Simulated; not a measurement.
## Vacancy hop by nudged elastic band: K2NaInP2

The command:

```bash
dft run input.yaml --threads 4 --pin off --max-ram 8192MiB --backend cpu --events-out ev --progress --plain --runs-dir out
```

input.yaml:

```yaml
crystal:
  lattice:
    - [0.0, 0.0, 13.459796]
    - [6.751834, 0.0, 0.0]
    - [3.375917, 7.563354, -3.364949]
  atoms:
    - { symbol: K, position: [0.40831446, 0.41381688, 0.64301629] }
    - { symbol: K, position: [0.08904781, 0.58460848, 0.35423298] }
    - { symbol: K, position: [0.33774486, 0.05935683, 0.35525636] }
    - { symbol: K, position: [0.15896019, 0.94179911, 0.64413573] }
    - { symbol: P, position: [0.29916349, 0.61544213, 0.19212684] }
    - { symbol: P, position: [0.20105272, 0.38711306, 0.79876669] }
    - { symbol: P, position: [0.45081827, 0.81241836, 0.80532972] }
    - { symbol: P, position: [0.05062856, 0.18178223, 0.19642195] }
    - { symbol: Na, position: [0.12435674, -0.00299516, 0.00333541] }
    - { symbol: Na, position: [0.37575738, -0.0003907, 0.00384813] }
    - { symbol: In, position: [0.37232435, 0.49962348, -0.00408087] }
    - { symbol: In, position: [0.12506332, 0.49672822, 0.00400402] }
    - { symbol: K, position: [0.91125448, 0.41693556, 0.64997392] }
    - { symbol: K, position: [0.58871538, 0.58955725, 0.35599157] }
    - { symbol: K, position: [0.83709892, 0.0602522, 0.35096889] }
    - { symbol: K, position: [0.66162467, 0.93619344, 0.64832056] }
    - { symbol: P, position: [0.79817379, 0.6142287, 0.19330083] }
    - { symbol: P, position: [0.70050306, 0.38470997, 0.80130934] }
    - { symbol: P, position: [0.95200705, 0.81288588, 0.80336722] }
    - { symbol: P, position: [0.55052315, 0.18427996, 0.19551754] }
    - { symbol: Na, position: [0.62727699, 0.00359411, -0.0006675] }
    - { symbol: In, position: [0.87493171, 0.50113886, 0.00174077] }
    - { symbol: In, position: [0.62571545, 0.49877819, -0.00075839] }
kpoints:
  mp_grid: { grid: [1, 2, 2] }
magnetization:
  spin_polarized: false
scf:
  occupations: { method: fermi_dirac, width: 0.1 }
hamiltonian:
  pseudopotentials: { kind: paw }
  xc: pbe
basis:
  ecutwfc: 420
neb:
  images: 3
  relax_end_points: true
  climbing: true
  f_tol: 0.05
  max_iterations: 40
  order_check: false
  final_atoms:
    - { symbol: K, position: [0.40831446, 0.41381688, 0.64301629] }
    - { symbol: K, position: [0.08904781, 0.58460848, 0.35423298] }
    - { symbol: K, position: [0.33774486, 0.05935683, 0.35525636] }
    - { symbol: K, position: [0.15896019, 0.94179911, 0.64413573] }
    - { symbol: P, position: [0.29916349, 0.61544213, 0.19212684] }
    - { symbol: P, position: [0.20105272, 0.38711306, 0.79876669] }
    - { symbol: P, position: [0.45081827, 0.81241836, 0.80532972] }
    - { symbol: P, position: [0.05062856, 0.18178223, 0.19642195] }
    - { symbol: Na, position: [0.12435674, -0.00299516, 0.00333541] }
    - { symbol: Na, position: [0.37575738, -0.0003907, 0.00384813] }
    - { symbol: In, position: [0.37232435, 0.49962348, -0.00408087] }
    - { symbol: In, position: [0.12506332, 0.49672822, 0.00400402] }
    - { symbol: K, position: [0.91125448, 0.41693556, 0.64997392] }
    - { symbol: K, position: [0.58871538, 0.58955725, 0.35599157] }
    - { symbol: K, position: [0.83709892, 0.0602522, 0.35096889] }
    - { symbol: K, position: [0.66162467, 0.93619344, 0.64832056] }
    - { symbol: P, position: [0.79817379, 0.6142287, 0.19330083] }
    - { symbol: P, position: [0.70050306, 0.38470997, 0.80130934] }
    - { symbol: P, position: [0.95200705, 0.81288588, 0.80336722] }
    - { symbol: P, position: [0.55052315, 0.18427996, 0.19551754] }
    - { symbol: Na, position: [0.87776729, -0.00050449, 0.00035971] }
    - { symbol: In, position: [0.87493171, 0.50113886, 0.00174077] }
    - { symbol: In, position: [0.62571545, 0.49877819, -0.00075839] }
```

Origin of the cell: a database entry, scaled a little.

The cell is 2×1×1 cells of K2NaInP2 with one Na taken out; atom 21 (Na) hops into the empty site, 3.37 Å away before the end points are relaxed. All atoms were shaken by about 0.02 Å first.

Output (shortened):

```
Warning: neb: disabling space-group detection — the band's intermediate images generally break the endpoint symmetry, so no spatial operation reduces the k-mesh or symmetrises the density, ex […]
Pseudopotentials: kind: paw
Pseudopotential: K, paw, valence charge 9, recommended cutoff 420 eV (normal), K.paw
Pseudopotential: P, paw, valence charge 5, recommended cutoff 420 eV (normal), P.paw
Pseudopotential: Na, paw, valence charge 9, recommended cutoff 420 eV (normal), Na.paw
Pseudopotential: In, paw, valence charge 13, recommended cutoff 420 eV (normal), In.paw
Functional definition: PBE
  exchange = pbe_x(kappa = kappa, mu = beta*pi^2/3)
  correlation = pbe_c(beta = beta)
parallel-image band execution: 2 concurrent image workers
NEB image 0
Crystal: 23 atoms, lattice volume = 687.345 Å³
[… 12 lines left out …]
Initial density: superposition of atomic densities (neutral atoms: chi_scale 0, normalization atom), corrected by the library's trained network
Functional: x = pbe(κ = 0.804, μ = 0.219515), c = pbe(β = 0.066725)
SCF iter   1: F=—  HF=-45207.137105 eV  Δρ=1.69e-3  dr2=9.32e-2  defer=1
SCF iter   2: F=—  HF=-45207.121306 eV  Δρ=8.13e-4  dr2=1.35e-2  defer=4
SCF iter   3: F=—  HF=-45207.120759 eV  Δρ=5.72e-4  dr2=9.13e-3  defer=4
[… 3 lines left out …]
SCF iter   7: F=—  HF=-45207.118944 eV  Δρ=5.26e-6  dr2=5.38e-7  defer=4
SCF iter   8: F=—  HF=-45207.118944 eV  Δρ=2.14e-6  dr2=1.07e-7
SCF iter   9: F=-45207.118944 eV  HF=-45207.118944 eV  Δρ=7.49e-7  dr2=1.03e-8
NEB iter   1: max|band force component| = 7.333e-1 eV/Å  barrier→ = 0.7058 eV  barrier← = 0.7059 eV  Δτ_max = 0.1306 Å  (46 SCF iters)
NEB iter   2: max|band force component| = 2.556e-1 eV/Å  barrier→ = 0.4761 eV  barrier← = 0.4762 eV  CI = image 2  Δτ_max = 0.1902 Å  (24 SCF iters)
NEB iter   3: max|band force component| = 2.044e-1 eV/Å  barrier→ = 0.4055 eV  barrier← = 0.4056 eV  CI = image 2  Δτ_max = 0.0495 Å  (25 SCF iters)
NEB iter   4: max|band force component| = 1.275e-1 eV/Å  barrier→ = 0.3918 eV  barrier← = 0.3918 eV  CI = image 2  Δτ_max = 0.0253 Å  (21 SCF iters)
NEB iter   5: max|band force component| = 2.167e-2 eV/Å  barrier→ = 0.3853 eV  barrier← = 0.3853 eV  CI = image 2  Δτ_max = 0.0000 Å  (21 SCF iters)
--- NEB band (5 images, 5 band iterations, 137 SCF iterations, 63 more in tests of the images' electronic states and relaxations of end points) ---
  forward barrier  = 0.385295 eV
  backward barrier = 0.385324 eV
  lagrangian_above_aufbau_ev (what the smearing adds, to first order; not taken off the barriers): saddle image -0.186301 eV, end points -0.187482 and -0.187438 eV
  climbing image's point = of an order that was not read
  energies are F+E_penalty+E_count in eV, relative to image 0
  image     s (Å)  Δ vs image 0  max|band force component| (eV/Å)
      0    0.0000      0.000000                                 —
      1    0.8701      0.191685                          1.551e-2
  *   2    1.7403      0.385295                          2.167e-2
      3    2.6142      0.190328                          1.547e-2
      4    3.4880     -0.000029                                 —
```

The converged band:

| image | path over all atoms (Å) | ΔF (eV) | Na x | y | z (Å) |
| --- | --- | --- | --- | --- | --- |
| 0 | 0.00 | 0.000 | -0.01 | -0.03 | 8.52 |
| 1 | 0.87 | 0.192 | -0.01 | -0.02 | 9.24 |
| 2 | 1.74 | 0.385 | 0.00 | 0.00 | 10.09 |
| 3 | 2.61 | 0.190 | 0.00 | 0.02 | 10.95 |
| 4 | 3.49 | 0.000 | 0.00 | 0.02 | 11.67 |

Highest image (2), forces in eV/Å:

```xyz
23
Lattice="0.000 0.000 13.460 6.752 0.000 0.000 3.376 7.563 -3.365" Properties=species:S:1:pos:R:3:forces:R:3 pbc="T T T" image=2
K     4.901    4.949    3.514   -0.002    0.003    0.005
K     5.220    2.612   -0.152    0.002   -0.003   -0.005
K     1.599    2.641    3.354   -0.001    0.000   -0.008
K     8.521    4.920    0.007    0.001    0.000    0.009
P     4.838    1.465    3.381    0.000    0.007    0.010
P     5.282    6.096   -0.019    0.000   -0.007   -0.010
P     8.164    6.051    3.357    0.005   -0.005    0.003
P     1.956    1.509    0.004   -0.005    0.005   -0.003
Na   -0.011    0.038    1.587   -0.001   -0.005    0.006
Na    0.004   -0.040    5.139    0.001    0.005   -0.006
In    3.371   -0.023    5.047   -0.005    0.000   -0.004
In    3.374    0.020    1.679    0.005    0.001    0.004
K     4.844    5.096    9.948   -0.002    0.002   -0.004
K     5.276    2.465    6.874    0.002   -0.002    0.004
K     1.570    2.814   10.110   -0.002   -0.005    0.021
K     8.550    4.746    6.712    0.002    0.006   -0.022
P     4.591    1.662   10.078    0.009   -0.001   -0.004
P     5.530    5.899    6.744   -0.009    0.001    0.004
P     8.172    6.110   10.098    0.001    0.013    0.001
P     1.949    1.451    6.724   -0.001   -0.013   -0.001
Na   -0.004   -0.001   10.093    0.000    0.000    0.000
In    3.377    0.021   11.772    0.001    0.000   -0.009
In    3.368   -0.023    8.414   -0.001   -0.001    0.009
```

Barrier of this path: 0.39 eV forwards, 0.39 eV backwards, after 5 band iterations.

Caveats: no moments, though an odd count or open d shells may carry them; the k mesh is coarse if the cell is a metal; a small cell with a neutral vacancy and no spin, whose shape can make like sites unlike; the cell is held at a rescaled volume, and strain moves barriers; the hop was drawn among near neighbours and need not be the easiest path; few images and a loose tolerance, and neither the top nor the ends were tested for their order.

Time: 2.1 min on 4 threads of Intel(R) Xeon(R) Platinum 8488C (Sapphire Rapids) (shared host), peak memory 2.6 GiB, from the program's own first density.
